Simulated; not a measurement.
System: HPb₂ (fluorite prototype, strained and with displaced atoms), 3 atoms in the cell.

Level of theory: PBE with spin–orbit coupling, plane waves, PAW datasets (earlier set, tuned by hand).

Cutoff 800 eV; k-mesh 2×2×2 shifted by (0.5, 0.5, 0.5) steps; Fermi–Dirac smearing of 0.15 eV.

```xyz
3
Lattice="-3.2920 -0.1247 3.3402 0.0223 3.1284 3.2378 -3.1746 3.1134 -0.0074" Properties=species:S:1:pos:R:3:forces:R:3 pbc="T T T" pressure_GPa=10.93
H    -1.1072    2.4900    2.9686   -3.5571    3.1479    3.3134
Pb   -3.3753    4.6953    5.2378   -0.1596    0.0942    0.5012
Pb   -6.6241    7.7946    8.6543    3.7167   -3.2421   -3.8146
```

Forces are in eV/Å.

| Quantity | Value |
| --- | --- |
| Largest force | 6.235 eV/Å on Pb3 |
| Smearing term TS | 40.4 meV/atom |
| Gap on the mesh | none (metallic) |
| Valence electrons | 45 |
| Irreducible k-points | 4 |
| CPU time | roughly 16 core-seconds on a shared host |

The stress includes the program's correction for the finite plane-wave basis.

The k-mesh is coarse, so these values belong to this mesh and can lie far from the converged ones. The elements were drawn onto a prototype; most such cells aren't known phases.
